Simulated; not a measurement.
C:
```xyz
2
Lattice="0.0000 1.7728 1.7728 1.7728 0.0000 1.7728 1.7728 1.7728 0.0000" Properties=species:S:1:pos:R:3 pbc="T T T"
C      1.7728     1.7728     1.7728
C      2.6591     2.6591     2.6591
```

Relaxed with DFT-HSE06 with PAW potentials. Indices refer to the conventional cell of Fd-3m, a = 3.5455 Å, b = 3.5455 Å, c = 3.5455 Å, α = 90.00°, β = 90.00°, γ = 90.00°.

Problem. Simulate the powder diffraction pattern (Cu Kα, λ = 1.54184 Å; lines above 1 %) up to 2θ = 90°.

Solution. Simulated powder pattern, Cu Kα, λ = 1.54184 Å (kinematic, ideal powder, no thermal factors, no anomalous dispersion; the 30 strongest lines at most, above 1 %, up to 2θ = 90°):

```
2θ (°)  d (Å)  I/Imax (%)    hkl
------  -----  ----------  -----
44.25   2.047         100  (111)
75.90   1.254          39  (220)
```

Symmetry was held in the HSE06 relaxation.

Potentials: the later of the program's two PAW sets.
